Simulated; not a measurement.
PaCl₂ in the fluorite structure

The computed numbers are results of LDA, scalar-relativistic (collinear spin) in a plane-wave PAW code at 420 eV, Γ-centred 8×8×8 mesh, 0.05 eV Gaussian smearing; PAW files: the program's generated set soft_2.

```
Pa Cl
1.0
     0.00000    3.19706    3.19706
     3.19706    0.00000    3.19706
     3.19706    3.19706    0.00000
Pa Cl
1 2
Direct
  0.00000 0.00000 0.00000
  0.25000 0.25000 0.25000
  0.75000 0.75000 0.75000
```

The start was a prototype's sites filled with these elements, not a measured cell.

Magnetic state: ferromagnetic, site spin moments Pa 0.33 μB.

The cell above was scaled in volume, its shape and atoms being fixed by the lattice's symmetry. Energies are counted from the cell above.

```json
{"V (Å³/atom)": "20.914", "ΔE (meV/atom)": "10.05", "P from the stress (GPa)": "3.78"}
{"V (Å³/atom)": "21.349", "ΔE (meV/atom)": "2.43", "P from the stress (GPa)": "1.78"}
{"V (Å³/atom)": "21.785", "ΔE (meV/atom)": "0.00", "P from the stress (GPa)": "0.00"}
{"V (Å³/atom)": "22.221", "ΔE (meV/atom)": "2.22", "P from the stress (GPa)": "-1.58"}
{"V (Å³/atom)": "22.656", "ΔE (meV/atom)": "8.57", "P from the stress (GPa)": "-2.96"}
```

Question: Do the energies and the pressures agree? Compare −ΔE/ΔV between neighbouring points (1 meV/Å³ = 0.1602 GPa) with the mean of their pressures.

Answer: 
| interval (Å³/atom) | −ΔE/ΔV (GPa) | mean P (GPa) |
| --- | --- | --- |
| 20.91 to 21.35 | 2.8 | 2.8 |
| 21.35 to 21.79 | 0.9 | 0.9 |
| 21.79 to 22.22 | -0.8 | -0.8 |
| 22.22 to 22.66 | -2.3 | -2.3 |
They differ by 0.06 GPa at most.

Question: What do the two routes give for V0, B0 and B0′?

Answer: A third-order Birch–Murnaghan fit of the energies: V0 = 21.79 Å³/atom, B0 = 85 GPa, B0′ = 4.8. A polynomial of P in ln V, with B = −dP/d ln V at P = 0: V0 = 21.79 Å³/atom, B0 = 84 GPa, B0′ = 5.1.

The largest spin moment goes from 0.25 to 0.42 μB along the curve.

B0·V0 = 85.2 GPa × 21.79 Å³ = 11.58 eV/atom sets the scale: near the minimum ΔE ≈ ½ B0 V0 x², with x = V/V0 − 1, and a pressure of 0.9 GPa squeezes the volume by about 1 %. At the ends of the curve: x = −4.0 % predicts 9.3 meV/atom and the run gives 10.1; x = +4.0 % predicts 9.2 meV/atom and the run gives 8.6. Compression costs more and expansion less than the parabola says, since the crystal stiffens as it shrinks; B0′ measures that.

The moment grows with the volume: wider spacing narrows the bands, and exchange then polarises them more fully.

For elements this heavy, spin–orbit coupling would shift levels and gaps; it isn't included here. The run wasn't fully tested for a lower electronic state. Site moments are of spin, integrated over atomic spheres. No antiparallel order was tried. The run is a metal.

Time and hardware: 5 of the runs behind this (inputs of 3 atoms) needed 7.7 to 12 s of wall time each (median 8.3 s), on 4 threads of Arm Neoverse N1. Launch command: `dft run input.yaml --threads 4 --pin off --max-ram 4096MiB --backend cpu --events-out ev --progress --plain --runs-dir out`. The hosts were shared with other jobs. The program was a development build.
